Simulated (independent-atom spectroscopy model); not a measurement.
**Photoelectron survey of NbSn₂**

Material: NbSn₂, density 8.264 g/cm³ (from a cell in the Crystallography Open Database). Simulated without chemical shifts from Dirac-Slater cross sections, dipole angular factors and TPP-2M paths; analyser transmission is flat. The TPP-2M gap parameter is set to 0, which shortens the paths if the solid is an insulator. At this photon energy non-dipole terms are ignored and TPP-2M is extrapolated. Listed are full shells bound by more than 14 eV, with kinetic energy above 150 eV and area above 1 % of the strongest (a doublet is listed only if both partners pass the cuts on binding and kinetic energy, and then whole if its stronger partner passes 1 %); Auger lines and the 2s levels of N, O and F are left out, and shallow levels are bands in real solids.

Input settings:

```yaml
task: "xps"
elements: ["Nb", "Sn"]
counts: [1, 2]
density: 8.264   # g/cm^3
photon_energy: 2984.3   # eV
source_analyser_angle: 90   # deg
valence_electrons: 13
tpp_gap_parameter: 0.0   # eV
```

Conditions: photon energy 2984.3 eV, 90° between source and analyser.

| binding energy (eV) | assignment | relative intensity |
| --- | --- | --- |
| 23.9 | Sn 4d5/2 | 9.9 |
| 24.9 | Sn 4d3/2 | 7.1 |
| 30.8 | Nb 4p3/2 | 4.1 |
| 32.6 | Nb 4p1/2 | 2.2 |
| 56.4 | Nb 4s | 3.0 |
| 83.6 | Sn 4p | 32.8 |
| 137.1 | Sn 4s | 12.0 |
| 202.3 | Nb 3d5/2 | 10.5 |
| 205.0 | Nb 3d3/2 | 7.4 |
| 360.6 | Nb 3p3/2 | 27.4 |
| 376.1 | Nb 3p1/2 | 14.5 |
| 466.6 | Nb 3s | 15.6 |
| 484.9 | Sn 3d5/2 | 71.0 |
| 493.2 | Sn 3d3/2 | 50.2 |
| 714.6 | Sn 3p3/2 | 100.0 |
| 756.5 | Sn 3p1/2 | 51.6 |
| 884.7 | Sn 3s | 44.0 |
| 2371.0 | Nb 2p3/2 | 72.5 |
| 2465.0 | Nb 2p1/2 | 34.0 |
| 2698.0 | Nb 2s | 15.4 |

Q: How do the shares of the listed intensity compare with the atomic fractions?

A: Sn: 64.7 % of the intensity, 66.7 % of the atoms; Nb: 35.3 % of the intensity, 33.3 % of the atoms. Subshell cross sections and mean free paths differ from peak to peak.
